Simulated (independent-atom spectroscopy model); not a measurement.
## TiCrS₄: microprobe k-ratios

Material: TiCrS₄, density 3.345 g/cm³ (from a DFT-relaxed cell). k-ratios are calculated against notional pure-element standards by Monte Carlo with 8000 tracks; absorption is included, secondary fluorescence is not, and H to Be give no line.

Input settings:

```yaml
task: "epma"
elements: ["Ti", "Cr", "S"]
counts: [1, 1, 4]
density: 3.345   # g/cm^3
beam_energy: 10.0   # keV
take_off_angle: 40   # deg
```

Beam 10 keV at normal incidence, take-off angle 40°.

```
 line  mass share (%)  k-ratio  k / mass fraction  escaping fraction  mean depth (nm)
Ti Kα            21.0    0.192               0.91               0.97              190
Cr Kα            22.8    0.206               0.90               0.98              160
 S Kα            56.2    0.576               1.02               0.94              240
```

Run: 0.36 s of CPU time on 1 thread of Intel(R) Xeon(R) Processor @ 2.60GHz (shared host), peak memory 0.87 GiB. The time includes the standards where they had not yet been cached.
